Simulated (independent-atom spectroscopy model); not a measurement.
Calculated: angle-resolved photoelectron peak ratio of a uniform film on a substrate, with effective attenuation lengths from TPP-2M inelastic mean free paths (nominal band gaps) corrected for elastic scattering by the single-scattering albedo, Dirac-Hartree-Slater cross sections, magic-angle geometry in the dipole approximation. Angles are from the surface normal. Film Be (1.78 g/cm³) on Si (2.33 g/cm³), photon energy 1486.7 eV, peaks Be 1s (film) and Si 2s (substrate).

Attenuation lengths: 3.08 nm for the film peak in the film, 3.01 nm for the substrate peak in the film and 2.75 nm in the substrate.

Question: The model is R = R∞·[1 − exp(−d/(L_f cos θ))]/exp(−d/(L_s cos θ)), with L_f and L_s the lengths of the film and substrate peaks in the film, and R∞ = 0.5409 the ratio of the two bulk signals. How thick is the film?

```csv
emission angle (°),film/substrate ratio
0,2.28
10,2.36
20,2.60
30,3.11
40,4.15
45,5.09
50,6.58
55,9.19
```

Answer: d = 5.0 nm. At normal emission 1 − exp(−d/L_f) = 0.802 and exp(−d/L_s) = 0.190, which gives R ≈ 2.28.
